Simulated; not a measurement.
According to the unnamed program at the PBE level (PAW), CaIn$_{2}$ in the hexagonal phase (P6_3/mmc; Ca on 2b, In on 4f) relaxes to a = 4.963 Å, c = 7.806 Å. Its formation energy from the elements is -0.45 eV/atom, with no fitted shifts.

Electronic character: metallic (no gap). Gap from PBE with spin–orbit coupling: none (metallic).

The bulk modulus is 37.7 GPa. The relaxed-ion elastic constants in GPa are C11 = 77.1, C12 = 34.1, C13 = 16.3, C33 = 63.2, C44 = 32.5. The elastic constants imply a Debye temperature near 243 K. The highest mode at Γ lies at 178 cm⁻¹. Bader charges are Ca +1.28, In -0.64 e.

The first step of the workflow began from a Materials Project structure, measured or hypothetical; the Crystallography Open Database copy checked does not list it. Its standing as an ambient phase is unchecked. The PBE relaxation kept the symmetry of its start; of distortions, only those at the zone centre were tested. As this level gives no gap, shear constants depend on the k-mesh and smearing (Fermi–Dirac, 0.1 eV here). As this level gives no gap, phonon frequencies hold no LO–TO term and depend on the k-mesh and smearing (Fermi–Dirac, 0.1 eV here). Axis ratios of metals converge slowly with the k-mesh, so a and c are less sure than the volume. The references are the lowest solids computed at this level, not always the standard phases. Scalar-relativistic: spin–orbit coupling is off unless named, which matters more the heavier the elements.

Potentials: the later of the program's two PAW sets.
